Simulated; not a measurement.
Here is the system:

Bi$_{2}$Te$_{3}$ (Bi2Te3 type, space group R-3m)

```xyz
5
Lattice="2.1578 1.2458 9.8741 -2.1578 1.2458 9.8741 0.0000 -2.4916 9.8741" Properties=species:S:1:pos:R:3 pbc="T T T"
Bi     0.0000     0.0000    11.8703
Bi     0.0000     0.0000    17.7519
Te     0.0000     0.0000     0.0000
Te     0.0000     0.0000     6.1438
Te     0.0000     0.0000    23.4784
```

In this cell atom 1 (Bi, nearest neighbour Te at 3.036 Å; its periodic images, 4.32 Å or more away, move with it) is moved by s along Cartesian [110], unit vector (0.707, 0.707, 0.000); all other atoms and the cell stay fixed.

These are PBEsol-D3(BJ) (plane waves to 420 eV, PAW, scalar-relativistic) values and carry that method's errors. k mesh 7×7×7 (Γ-centred), Fermi-Dirac smearing 0.05 eV. E stands for the smeared free energy. Bi2Te3 was relaxed with its symmetry unable to fall. Spin-orbit coupling is left out, though Bi and Te are heavy. The PAW data are the program's earlier set. ΔE is measured from the undisplaced structure.

The scan covers s from -0.610 to 0.610 Å in 11 points.

Q: Is the energy the same for displacements of ±0.610 Å, and if not, which side lies higher?

A: Not even: the negative side lies higher at ±0.610 Å. With its periodic images moving along, the atom's site symmetry in this cell is 3m.

Q: What force acts on the atom along the line at s = -0.610 Å?

A: 2.99 eV/Å.

Q: What is the force constant k = d²E/ds² of this move at s = 0?

A: 3.18 eV/Å².

(A displaced cell: forces are minus the slopes of the energy, force constants its curvatures, and phonons follow from these.)
